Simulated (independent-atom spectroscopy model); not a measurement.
Electron backscattering and penetration of Dy₃Os

Material: Dy₃Os, density 10.704 g/cm³ (from a DFT-relaxed cell). Monte Carlo simulation with 6000 electron tracks, free-atom Dirac elastic cross sections and the Joy-Luo stopping power; no straggling, secondaries or channelling.

Beam tilt 45° from the normal.

```csv
beam (keV),backscatter coefficient,mean exit energy / beam energy,depth holding 99 % of tracks (nm),median deposition depth (nm),radius holding 90 % of exits (nm)
2,0.51,0.73,34,7.9,17
3,0.53,0.75,59,14,29
50,0.57,0.81,3800,1000,2000
```

Run: 1.6 s of CPU time on 1 thread of Intel(R) Xeon(R) Processor @ 2.60GHz (shared host), peak memory 0.87 GiB.
